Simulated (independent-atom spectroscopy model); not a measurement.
**Ion backscattering of InCuSnS₄**

Material: InCuSnS₄, density 4.761 g/cm³ (from a DFT-relaxed cell). Simulated ion backscattering from a thin film (Rutherford cross sections with L'Ecuyer screening, mean atomic weights, no energy loss or resonances); ideal resolution, and atoms about as light as the ion give no peak.

Conditions: 0.1 MeV ¹H ions, scattering angle 120°.

```
energy (keV)  assignment  relative intensity  kinematic factor  cross section (b/sr)
        91.0           S                44.1            0.9100                  57.7
        95.4          Cu                35.4            0.9536                   185
        97.4          In                96.3            0.9740                   504
        97.5          Sn               100.0            0.9749                   523
```

Q: How do the shares of the listed intensity compare with the atomic fractions?

A: Sn: 36.3 % of the intensity, 14.3 % of the atoms; In: 34.9 % of the intensity, 14.3 % of the atoms; S: 16.0 % of the intensity, 57.1 % of the atoms; Cu: 12.8 % of the intensity, 14.3 % of the atoms. The Rutherford cross section grows roughly as Z².
